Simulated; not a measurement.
A starting guess for Ga3Mo:

```
CELL_PARAMETERS angstrom
     -1.85885     1.85885     4.14049
      1.85885    -1.85885     4.14049
      1.85885     1.85885    -4.14049
ATOMIC_POSITIONS crystal
  Ga 0.50000 0.50000 0.00000
  Ga 0.75000 0.25000 0.50000
  Ga 0.25000 0.75000 0.50000
  Mo 0.00000 0.00000 0.00000
```

### Question
What pressure does plane-wave PAW r²SCAN find here?

### Answer
7.3 GPa.

### Question
Cell and atoms are relaxed under the start's symmetry. What changes?

### Answer
The volume grows by 4.5 % and the energy changes by -15 meV/atom; space group I4/mmm. Structure at the end of this first relaxation, on a 12×12×12 k-mesh:
```
CELL_PARAMETERS angstrom
     -1.87673     1.87673     4.24622
      1.87673    -1.87673     4.24622
      1.87673     1.87673    -4.24622
ATOMIC_POSITIONS crystal
  Ga 0.50000 0.50000 0.00000
  Ga 0.75000 0.25000 0.50000
  Ga 0.25000 0.75000 0.50000
  Mo 0.00000 0.00000 0.00000
```

A made-up cell: these elements were put on the sites of a structure type; neither database checked (COD, Materials Project) lists it. Whether it is the stable phase at ambient conditions was not checked. The r²SCAN relaxation kept the symmetry of its start; whether a distortion lowers the energy is not shown. No spin polarisation was allowed.

Potentials: the earlier of the program's two PAW sets. The files were generated under PBE; for other functionals the program regenerates the frozen cores, and for LDA and PBEsol the local potential too.
